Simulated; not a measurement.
**Relaxing BiPt₃**

Method: DFT PBEsol, scalar-relativistic, plane waves, PAW. (420 eV cutoff, 10×10×10 k-mesh, Gaussian smearing of 0.10 eV, no spin polarisation)

What was changed in YPt3: Y → Bi on all its sites, cell and atoms relaxed.

Spin–orbit coupling is left out, which can shift energies with elements as heavy as these.

Command:

```bash
dft run input.yaml --threads 1 --pin off --max-ram 2560MiB --backend cpu --events-out ev --progress --plain --runs-dir out
```

Input:

```yaml
crystal:
  lattice:
    - [4.1107238345, 0.0, 0.0]
    - [0.0, 4.1107238345, 0.0]
    - [0.0, 0.0, 4.1107238345]
  atoms:
    - { symbol: Bi, position: [0.0, 0.0, 0.0] }
    - { symbol: Pt, position: [0.0, 0.5, 0.5] }
    - { symbol: Pt, position: [0.5, 0.0, 0.5] }
    - { symbol: Pt, position: [0.5, 0.5, 0.0] }
basis:
  ecutwfc: 420
kpoints:
  mp_grid: { grid: [10, 10, 10] }
hamiltonian:
  xc: pbesol
scf:
  occupations: { method: gaussian, width: 0.1 }
output:
  forces: true
  stress: true
  eigenvalues: true
relax:
  adjacent_minimum: "off"
  f_tol: 0.01
  max_steps: 60
  cell: { stress_tol: 0.1 }
```

F is the free energy. Steps run on the plane waves of an earlier cell, but the last one, and at times one on the way, on a freshly chosen basis, so a repeated geometry can differ a little in energy.

Steps:

```
step F − F(1) (eV) largest force component (eV/Å) V (Å³/atom) P (GPa)
   1         0.0000                           0.000       17.366     0.52
   2         0.0026                           0.000       17.552    -1.48
   3        -0.0002                           0.000       17.414    -0.01
   4        -0.0003                           0.000       17.414    -0.01
```

Relaxed structure:

```cif
data_structure
_symmetry_space_group_name_H-M 'P 1'
_symmetry_Int_Tables_number 1
_cell_length_a 4.1145
_cell_length_b 4.1145
_cell_length_c 4.1145
_cell_angle_alpha 90.000
_cell_angle_beta 90.000
_cell_angle_gamma 90.000
_cell_volume 69.65
loop_
_atom_site_label
_atom_site_type_symbol
_atom_site_fract_x
_atom_site_fract_y
_atom_site_fract_z
_atom_site_occupancy
Bi1 Bi 0.00000 0.00000 0.00000 1
Pt1 Pt 0.00000 0.50000 0.50000 1
Pt2 Pt 0.50000 0.00000 0.50000 1
Pt3 Pt 0.50000 0.50000 0.00000 1
```

The structure is cubic, space group Pm-3m (No. 221). The conventional cell has a = 4.115 Å, b = 4.115 Å, c = 4.115 Å, α = 90.00°, β = 90.00°, γ = 90.00°. Bi (site symmetry m-3m) is surrounded by 12 Pt at 2.91 Å. Pt (site symmetry 4/mmm) is surrounded by 4 Bi at 2.91 Å and 8 Pt at 2.91 Å.

The run converged. The run took 30 s on 1 thread of Arm Neoverse V2 (shared host), peak memory 0.42 GiB.